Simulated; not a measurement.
**Sr3Ca: distorted cells**

The calculation used DFT PBE, scalar-relativistic, plane waves, PAW.

Cutoff 420 eV; k points 8×8×8 on the computed 4-atom cell (Γ-centred); Gaussian smearing, width 0.10 eV; no spin polarisation.

Reference cell:

```
Sr Ca
1.0
     5.98875    0.00000    0.00000
     0.00000    5.98875    0.00000
     0.00000    0.00000    5.98875
Sr Ca
3 1
Direct
  0.00000 0.50000 0.50000
  0.50000 0.00000 0.50000
  0.50000 0.50000 0.00000
  0.00000 0.00000 0.00000
```

Each variant moves atoms of this cell by the vectors given, if any (Å), and then applies a symmetric strain (tensor components, Cartesian axes). The reference cell isn't relaxed at this level. Energies are per atom at zero smearing, counted from the lowest variant. Pressure is positive in compression.

1. strain (xx yy zz yz xz xy, %) 1.93 1.93 1.93 0.00 0.00 0.00
2. strain (xx yy zz yz xz xy, %) -1.31 -1.31 -1.31 0.00 0.00 0.00
3. strain (xx yy zz yz xz xy, %) -1.48 -1.48 -1.48 0.00 0.00 0.00

(1) Order the variants by energy, lowest first.

(2) Order them by pressure, highest first.

## Answers

(1) 3 (0.0 meV/atom), 2 (0.0 meV/atom), 1 (19.6 meV/atom). Neighbours within 1 meV/atom are level.

(2) 3 (0.03 GPa), 2 (-0.03 GPa), 1 (-1.07 GPa).

Time and hardware: 3 timed runs behind this (PBE single point; inputs of 4 atoms) took 13 to 17 s of wall time each, on one thread (processor not recorded). Launch command: `dft run input.yaml --threads 1 --pin off --max-ram 1331MiB --backend cpu --events-out ev --progress --plain --runs-dir out`. The program was a development build.
